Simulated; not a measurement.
Consider the following.

ZnS:
```xyz
6
Lattice="1.9232 1.1104 9.4484 -1.9232 1.1104 9.4484 0.0000 -2.2207 9.4484" Properties=species:S:1:pos:R:3 pbc="T T T"
Zn     0.0000     0.0000     0.0008
Zn     0.0000     0.0000    22.0453
Zn     0.0000     0.0000    15.7447
S      0.0000     0.0000    25.9841
S      0.0000     0.0000    13.3832
S      0.0000     0.0000    19.6878
```

This is the PBE-relaxed structure. x, y and z are the axes in which the lattice vectors are written.

Question: All from PBE in a plane-wave PAW code, unless another level is named. Estimate the electron effective mass.

Answer: 0.16, 0.17, 0.17 mₑ (principal values).

Question: And the hole effective mass, band 1 of 2 at the edge?

Answer: 1.5 along x, 1.6 along z (mₑ).

Question: Predict the band gap.

Answer: 2.06 eV (direct).

Question: Predict the valence-band maximum.

Answer: at Γ.

Question: Give the weight of the conduction-edge state by species (Voronoi cells).

Answer: Zn 59 %, S 41 %.

Question: Give the weight of the valence-edge state by species (Voronoi cells).

Answer: S 79 %, Zn 21 %.

Space group R3m. The first step of the workflow began from a Materials Project structure, measured or hypothetical; the Crystallography Open Database files this formula in space group No. 160, but the cells were not matched. It is not the phase usual at ambient conditions (space group No. 186, 216). Symmetry was held in the PBE relaxation; its stability against distortions is not shown here.

Potentials: the later of the program's two PAW sets.
